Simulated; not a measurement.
SiRu:
```yaml
crystal:
  lattice:
    - [4.68995, 0.00000, 0.00000]
    - [0.00000, 4.68995, 0.00000]
    - [0.00000, 0.00000, 4.68995]
  atoms:
    - { symbol: Si, position: [0.16172, 0.33828, 0.66172] }
    - { symbol: Si, position: [0.33828, 0.66172, 0.16172] }
    - { symbol: Si, position: [0.66172, 0.16172, 0.33828] }
    - { symbol: Si, position: [0.83828, 0.83828, 0.83828] }
    - { symbol: Ru, position: [0.86890, 0.63110, 0.36890] }
    - { symbol: Ru, position: [0.63110, 0.36890, 0.86890] }
    - { symbol: Ru, position: [0.36890, 0.86890, 0.63110] }
    - { symbol: Ru, position: [0.13110, 0.13110, 0.13110] }
```

Relaxed with PBEsol. Special points in fractions of this cell's reciprocal vectors: Γ (0.000, 0.000, 0.000); X (0.000, 0.500, 0.000); M (0.500, 0.500, 0.000); R (0.500, 0.500, 0.500); X1 (0.500, 0.000, 0.000).

List the band energies nearest the valence-band maximum at these points for PBEsol with spin–orbit coupling in a plane-wave PAW code.

In eV from the valence-band maximum; about four levels below and three above (degenerate sets whole), none deeper than 8.9 eV; points with the same levels are listed once.

```
k                                            below                                    above
-  -----------------------------------------------  ---------------------------------------
Γ                          -0.33 -0.33 -0.33 -0.33            0.96 0.96 1.06 1.06 1.06 1.06
X                          -0.22 -0.22 -0.12 -0.12                      0.22 0.22 0.31 0.31
M                          -0.87 -0.87 -0.87 -0.87                      1.01 1.01 1.01 1.01
R  -1.14 -1.14 -1.14 -1.14 -1.14 -1.14 -0.98 -0.98  0.63 0.63 0.68 0.68 0.68 0.68 0.68 0.68
```

Space group P2_13. Symmetry was held in the PBEsol relaxation. No spin polarisation was allowed.

Potentials: the earlier of the program's two PAW sets. The files were generated under PBE; for other functionals the program regenerates the frozen cores, and for LDA and PBEsol the local potential too.
